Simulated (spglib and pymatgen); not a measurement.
# CuF2: one structure

```
CuF2
1.0
    3.29142     0.00000     0.00000
    0.00000     4.52332     0.00000
   -2.69049     0.00000     4.57355
Cu F
2 4
Cartesian
  0.30046   2.26166   2.28677
  1.64571   0.00000   0.00000
  0.37562   0.90824   3.62733
  0.22531   3.61508   0.94622
 -1.11994   3.16990   3.23300
  1.72087   1.35342   1.34055
```

Task: Give the reciprocal lattice vectors (with 2π) and the volume of the Brillouin zone.

Result: rows in 1/Å:
```
1.9090  0.0000  1.1230
0.0000  1.3891  0.0000
0.0000  0.0000  1.3738
```

Zone volume 3.643 Å⁻³.

Task: How many irreducible k-points remain of a Γ-centred 8×5×5 mesh, with time reversal?

Result: 63 of 200.

Structure: Materials Project mp-1229, relaxed with DFT. Analysis: spglib and pymatgen, 0.01 Å.
